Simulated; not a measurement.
ZrSiO4 in space group I4_1/amd (No. 141; Zr on 4a, Si on 4b, O on 16h) at seven volumes, DFT-PBE with PAW potentials, shape and atoms relaxed at each. One row is withheld.

```csv
V (Å³/atom),P (GPa),gap on the k-mesh (eV)
10.183,23.95,5.15
10.519,?,?
10.855,6.63,4.78
11.190,0.01,4.60
11.526,-5.44,4.44
11.862,-9.84,4.28
12.198,-13.23,4.10
```

Problem. Fit the shown pressures and predict the withheld one.

Solution. Third-order Birch–Murnaghan: P = (3/2)B₀(x^(7/2) − x^(5/2))[1 + (3/4)(B′ − 4)(x − 1)] with x = (V₀/V)^(2/3). Least squares on the six rows gives V₀ = 11.191 Å³/atom, B₀ = 196.2 GPa, B′ = 5.49. At V = 10.519, x = 1.0421 and P = 14.40 GPa. The run itself gave 14.54 GPa.

Problem. Do the same for the gap.

Solution. A parabola in y = ln(V/V₀) gives E_g = 4.61 + (-5.8)y + (0)y² eV; at y = -0.0619 that is 4.96 eV. The run gave 4.96 eV.

The PBE relaxation kept the symmetry of its start. No spin polarisation was allowed. Scalar-relativistic: spin–orbit coupling is off unless named, which matters more the heavier the elements.

Potentials: the later of the program's two PAW sets.
